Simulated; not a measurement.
ZnTe (zinc blende, F-43m) under volume change, DFT-HSE06 with PAW potentials, scaled uniformly.

```json
[
 {"V (Å³/atom)": "26.417", "E − E(relaxed) (meV/atom)": "41.4", "P (GPa)": "5.53", "gap on the k-mesh (eV)": "2.66"},
 {"V (Å³/atom)": "27.288", "E − E(relaxed) (meV/atom)": "17.4", "P (GPa)": "3.37", "gap on the k-mesh (eV)": "2.48"},
 {"V (Å³/atom)": "28.159", "E − E(relaxed) (meV/atom)": "4.1", "P (GPa)": "1.54", "gap on the k-mesh (eV)": "2.32"},
 {"V (Å³/atom)": "29.030", "E − E(relaxed) (meV/atom)": "0.0", "P (GPa)": "0.00", "gap on the k-mesh (eV)": "2.16"},
 {"V (Å³/atom)": "29.901", "E − E(relaxed) (meV/atom)": "3.7", "P (GPa)": "-1.32", "gap on the k-mesh (eV)": "2.00"},
 {"V (Å³/atom)": "30.772", "E − E(relaxed) (meV/atom)": "13.9", "P (GPa)": "-2.43", "gap on the k-mesh (eV)": "1.86"},
 {"V (Å³/atom)": "31.643", "E − E(relaxed) (meV/atom)": "29.8", "P (GPa)": "-3.38", "gap on the k-mesh (eV)": "1.72"}
]
```

**Question.** What does a third-order Birch–Murnaghan fit give for V₀, B₀ and B′?

**Answer.** V₀ = 29.03 Å³/atom, B₀ = 47.5 GPa, B′ = 4.5.

**Question.** How does the gap respond to pressure near equilibrium?

**Answer.** dE_g/d ln V ≈ -5.2 eV, so dE_g/dP = −(dE_g/d ln V)/B₀ ≈ 110 meV/GPa (for the gap sampled on this mesh).

The HSE06 relaxation kept the symmetry of its start. Spin–orbit coupling is left out wherever it is not named.

Potentials: the later of the program's two PAW sets.
